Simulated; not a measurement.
## Lu2Mo2C3: Al on a Lu site

All numbers are calculated (PBE, no spin polarisation, no spin-orbit coupling; PAW set soft_2, 420 eV, k-mesh 4×4×2 shifted by half a step), not measured.

The relaxed host crystal (no gap at this level of theory):

```yaml
crystal:
  lattice:
    - [5.61850, -1.66544, -0.00163]
    - [5.61850, 1.66544, -0.00163]
    - [-1.84516, 0.00000, 5.28072]
  atoms:
    - { symbol: C, position: [0.26866, 0.26866, 0.24681] }
    - { symbol: C, position: [0.73134, 0.73134, 0.75319] }
    - { symbol: C, position: [0.00000, 0.00000, 0.00000] }
    - { symbol: Lu, position: [0.61593, 0.61593, 0.31851] }
    - { symbol: Lu, position: [0.38407, 0.38407, 0.68149] }
    - { symbol: Mo, position: [0.85239, 0.85239, 0.13408] }
    - { symbol: Mo, position: [0.14761, 0.14761, 0.86592] }
```

Supercell of 28 atoms, rows of the matrix [[-1,1,-1],[1,-1,-1],[-1,-1,-1]] times the cell vectors; Al on a Lu site at (0.616, 0.616, 0.319) in fractions of the cell above. Atoms are relaxed at the host's cell. The cell loses 1 of its 8 Lu, so this is a heavily doped crystal.

Distances from the Al atom (Å), by shell of the perfect crystal:

```
shell      perfect crystal    relaxed, charge 0
  1 C                 2.35                 2.22
  4 C  2.49 (2.47 to 2.52)  2.42 (2.30 to 2.54)
```

```
charge  gap of the cell on the mesh (eV)
     0                              0.00
```

Formation energy of the neutral defect: 2.87 eV, taking atoms from and to the elements' standard states (no corrections for gases), so it belongs to those chemical potentials alone.

Relaxed cell at charge 0:

```
Lu2Mo2C3 Al_Lu charge 0
1.0
     1.8452    3.3309   -5.2807
     1.8452   -3.3309   -5.2807
    -9.3918    0.0000   -5.2774
C Al Lu Mo
12 1 7 8
Direct
  0.5038 0.0038 0.2337
  0.0079 0.5079 0.2296
  0.5143 0.5177 0.7301
  0.0177 0.0143 0.7301
  0.4996 0.9996 0.7874
  0.9941 0.4941 0.7678
  0.4832 0.4849 0.2652
  0.9849 0.9832 0.2652
  0.9991 0.4991 0.5011
  0.5014 0.0014 0.5028
  0.9863 0.0054 0.9943
  0.5054 0.4863 0.9943
  0.6570 0.1570 0.8879
  0.1519 0.6519 0.8822
  0.6446 0.6462 0.3836
  0.1462 0.1446 0.3836
  0.3466 0.8466 0.1148
  0.8482 0.3482 0.1170
  0.3557 0.3540 0.6174
  0.8540 0.8557 0.6174
  0.8612 0.3612 0.6517
  0.3688 0.8688 0.6542
  0.8473 0.8597 0.1406
  0.3597 0.3473 0.1406
  0.1356 0.6356 0.3479
  0.6371 0.1371 0.3487
  0.1401 0.1485 0.8552
  0.6485 0.6401 0.8552
```

Caveats: small supercell, so energies and levels can be off by tenths of an eV; the atoms kept the symmetry of the start, so a distorted state could lie lower.

Wall times, where recorded: PBE single point (28 atoms), 25 s; PBE cell relaxation (7 atoms), 1.8 min; PBE relaxation (28 atoms), 6.2 min. They ran on 8 threads of Arm Neoverse N1. Launch command: `dft run input.yaml --threads 8 --pin off --max-ram 14336MiB --backend cpu --events-out ev --progress --plain --runs-dir out`. Each time covers all that its run computed. The machines were shared with other jobs. The program was a development build.
